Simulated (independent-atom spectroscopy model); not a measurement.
## Electron backscattering and penetration of LuSi₂Ni₂

Material: LuSi₂Ni₂, density 7.995 g/cm³ (from a cell in the Crystallography Open Database). Simulated by single-scattering Monte Carlo in a thick homogeneous target (6000 tracks per energy, so values carry statistical noise): Dirac partial-wave elastic cross sections of free atoms and continuous slowing down by the Joy-Luo formula, without straggling or secondary electrons. Tracks are followed down to 3 % of the beam energy or 100 eV, whichever is larger.

Beam tilt 0° from the normal.

```
beam (keV)  backscatter coefficient  mean exit energy / beam energy  depth holding 99 % of tracks (nm)  median deposition depth (nm)  radius holding 90 % of exits (nm)
         5                     0.36                            0.71                                130                            40                                 66
        10                     0.36                            0.72                                380                           110                                200
        50                     0.37                            0.72                               5100                          1500                               2800
```

Run: 1.9 s of CPU time on 1 thread of Intel(R) Xeon(R) Processor @ 2.60GHz (shared host), peak memory 0.87 GiB.
